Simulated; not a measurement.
A starting guess for SiW$_{2}$:

```yaml
crystal:
  lattice:
    - [4.18051, 0.00000, 0.00000]
    - [-2.09026, 3.62043, 0.00000]
    - [0.00000, 0.00000, 5.12228]
  atoms:
    - { symbol: Si, position: [0.33333, 0.66667, 0.25000] }
    - { symbol: Si, position: [0.66667, 0.33333, 0.75000] }
    - { symbol: W, position: [0.00000, 0.00000, 0.00000] }
    - { symbol: W, position: [0.00000, 0.00000, 0.50000] }
    - { symbol: W, position: [0.33333, 0.66667, 0.75000] }
    - { symbol: W, position: [0.66667, 0.33333, 0.25000] }
```

What pressure does PBE (plane waves, PAW) find here?

50.5 GPa.

Cell and atoms are relaxed under the start's symmetry. What changes?

The volume grows by 15.8 % and the energy changes by -312 meV/atom; space group P6_3/mmc. Structure at the end of this first relaxation, on a coarse k-mesh:
```yaml
crystal:
  lattice:
    - [4.46952, 0.00000, 0.00000]
    - [-2.23476, 3.87071, 0.00000]
    - [0.00000, 0.00000, 5.18723]
  atoms:
    - { symbol: Si, position: [0.33333, 0.66667, 0.25000] }
    - { symbol: Si, position: [0.66667, 0.33333, 0.75000] }
    - { symbol: W, position: [0.00000, 0.00000, 0.00000] }
    - { symbol: W, position: [0.00000, 0.00000, 0.50000] }
    - { symbol: W, position: [0.33333, 0.66667, 0.75000] }
    - { symbol: W, position: [0.66667, 0.33333, 0.25000] }
```

A made-up cell: these elements were put on the sites of a structure type; neither database checked (COD, Materials Project) lists it. Whether it is the stable phase at ambient conditions was not checked. The PBE relaxation kept the symmetry of its start; its stability against distortions is not shown here. No spin polarisation was allowed. Scalar-relativistic: spin–orbit coupling is off unless named, which matters more the heavier the elements.

Potentials: the later of the program's two PAW sets.
